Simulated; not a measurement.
# Property card for two-dimensional Bi

Bi:
```
CELL_PARAMETERS angstrom
      3.09776     0.00000     0.00000
      0.00000     3.09776     0.00000
      0.00000     0.00000    26.00000
ATOMIC_POSITIONS crystal
  Bi 0.00000 0.00000 0.50000
```
The layer is periodic in x and y and isolated along z.

Method: r²SCAN+D4 in a plane-wave PAW code. Lattice and atoms are relaxed at this level; other levels are named.

### Structure

| Property | Value |
|---|---|
| In-plane lattice | a = 3.098 Å |
| Distance between the outermost nuclei | 0.00 Å |

### Electronic structure

| Quantity | Result |
|---|---|
| Electronic character | metallic |
| Work function | 4.73 eV |
| Gap with spin–orbit coupling | none |

Space group P4/mmm (flat square-type). The layer was typed in or built on a layer type; whether it exists free-standing was not checked. It is flat by the symmetry kept. Symmetry was held in the r²SCAN+D4 relaxation; whether a distortion lowers the energy is not shown. The pairwise dispersion correction was not fitted to metals. Scalar-relativistic: spin–orbit coupling is off unless named, which matters more the heavier the elements.

Potentials: the later of the program's two PAW sets.
